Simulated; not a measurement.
An input:

Input:
```yaml
crystal:
  lattice:
    - [0.0, 2.65278, 2.65278]
    - [2.65278, 0.0, 2.65278]
    - [2.65278, 2.65278, 0.0]
  atoms:
    - { symbol: Ir, position: [0.0, 0.0, 0.0] }
    - { symbol: Zr, position: [0.5, 0.5, 0.5] }
kpoints:
  mp_grid: { grid: [11, 11, 11] }
basis: { xc_grid: 2 }
hamiltonian:
  xc: pbesol
  pseudopotentials: { kind: paw }
scf:
  occupations: { method: gaussian, width: 0.1 }
relax:
  f_tol: 0.02
  max_steps: 150
  cell: {}
output: { eigenvalues: true }
```

Question: How many symmetry operations and irreducible k-points will the run report?

Answer: 48 operations, 56 of 1331 k-points.

Question: With a cutoff of 420 eV, how many plane waves at Γ?

Answer: 725.

It took roughly 14 core-seconds on shared server cores.

Space group Fm-3m (rock salt). The start of the workflow was typed in or built on a structure type; neither database checked (COD, Materials Project) lists it. COD files the formula under space group No. 221. Whether it is the stable phase at ambient conditions was not checked. The cell was relaxed with PBEsol under the symmetry of its start; its stability against distortions is not shown here. The run is not spin-polarised. Spin–orbit coupling is left out wherever it is not named.

Potentials: the later of the program's two PAW sets.

The program is a plane-wave DFT code.
